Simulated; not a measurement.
Ge (space group P6_3/mmc)

```
CELL_PARAMETERS angstrom
      3.99838     0.00000     0.00000
     -1.99919     3.46270     0.00000
      0.00000     0.00000     6.59296
ATOMIC_POSITIONS crystal
  Ge 0.66667 0.33333 0.06285
  Ge 0.33333 0.66667 0.93715
  Ge 0.33333 0.66667 0.56285
  Ge 0.66667 0.33333 0.43715
```

Grid over V/V₀ and (c/a)/(c/a)₀, subscript 0 meaning the relaxed cell; the conventional c axis lies along z; no internal relaxation.

These are PBEsol (plane waves to 420 eV, PAW, scalar-relativistic) values and carry that method's errors. k mesh 10×10×5 (Γ-centred), Fermi-Dirac smearing 0.05 eV. Compression counts positive. As the atoms are clamped, bonds stretch with the cell, which overstates energies and stresses. With partly filled bands, the response to shear is sensitive to the k mesh, so small differences along c/a are uncertain. Ge was relaxed with its symmetry unable to fall. This structure of Ge comes from the Materials Project and wasn't matched to a measured cell, so whether it has been observed is unchecked; the measured ambient cells at hand have space group No. 227. The last digit holds for this mesh only.

Changes of σzz (GPa) from the point V/V₀ = 1.000, (c/a)/(c/a)₀ = 1.000 when one coordinate moves alone (two changes are said to add if the coupling is within 5 % of the smaller one, nearly so within 20 %):

```csv
point,change
"V/V₀ = 1.000, (c/a)/(c/a)₀ = 0.920",12.03
"V/V₀ = 1.000, (c/a)/(c/a)₀ = 0.960",5.32
"V/V₀ = 0.960, (c/a)/(c/a)₀ = 1.000",3.04
"V/V₀ = 0.980, (c/a)/(c/a)₀ = 1.000",1.41
"V/V₀ = 1.020, (c/a)/(c/a)₀ = 1.000",-1.28
"V/V₀ = 1.040, (c/a)/(c/a)₀ = 1.000",-2.44
"V/V₀ = 1.000, (c/a)/(c/a)₀ = 1.040",-4.08
"V/V₀ = 1.000, (c/a)/(c/a)₀ = 1.080",-7.31
```

Problem. What is the change at V/V₀ = 1.020, (c/a)/(c/a)₀ = 0.960, where both move, and how far is it from the sum?

Solution. The sum of the single changes is -1.28 + (5.32) = 4.04; the calculation gives 3.74, so the coupling contributes -0.30 (over 20 % of the smaller single change, not additive).

Problem. What is the change at V/V₀ = 0.960, (c/a)/(c/a)₀ = 0.920, where both move, and how far is it from the sum?

Solution. The sum of the single changes is 3.04 + (12.03) = 15.07; the calculation gives 16.69, so the coupling contributes 1.62 (over 20 % of the smaller single change, not additive).

Problem. What is the change at V/V₀ = 1.020, (c/a)/(c/a)₀ = 1.080, where both move, and how far is it from the sum?

Solution. The sum of the single changes is -1.28 + (-7.31) = -8.59; the calculation gives -8.13, so the coupling contributes 0.46 (over 20 % of the smaller single change, not additive).

(A scan under strain: stresses follow from slopes of the energy per volume, elastic moduli from its curvatures.)
